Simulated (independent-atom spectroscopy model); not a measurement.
X-ray reflectivity of MoS₂ / InP / GaAs / MgO

Simulated: specular X-ray reflectivity by Parratt recursion with Névot-Croce roughness and Henke factors; no beam divergence or background; θ is the grazing angle of incidence, not 2θ. Photon energy 8047.8 eV; layers from the top.

```
layer  density (g/cm³)  thickness (nm)  roughness of its top (nm)
 MoS₂             4.32            3.14                       0.44
  InP             4.55               4                       0.73
 GaAs             4.99            44.9                       0.55
  MgO             3.58       substrate                       0.97
```

```
θ (°)  log₁₀ R
 0.07    -0.01
 0.09    -0.02
 0.11    -0.02
 0.13    -0.03
 0.15    -0.03
 0.17    -0.04
 0.19    -0.04
 0.21    -0.05
 0.23    -0.06
 0.25    -0.08
 0.27    -0.11
 0.29    -0.17
 0.31    -0.72
 0.33    -0.86
 0.35    -1.25
 0.37    -1.22
 0.39    -1.61
 0.41    -1.52
 0.43    -1.60
 0.45    -1.90
 0.47    -1.82
 0.49    -1.83
 0.51    -2.07
 0.53    -2.12
 0.55    -2.05
 0.57    -2.18
 0.59    -2.38
 0.61    -2.34
 0.63    -2.33
 0.65    -2.51
 0.67    -2.66
 0.69    -2.60
 0.71    -2.63
 0.73    -2.82
 0.75    -2.94
 0.77    -2.88
 0.79    -2.92
 0.81    -3.12
 0.83    -3.20
 0.85    -3.14
```

The reflectivity stays below one half from 0.31° on. Away from its ends the grid shows 8 minima deeper than 0.02 in log₁₀ R, and log₁₀ R is -3.1 at 0.85°.
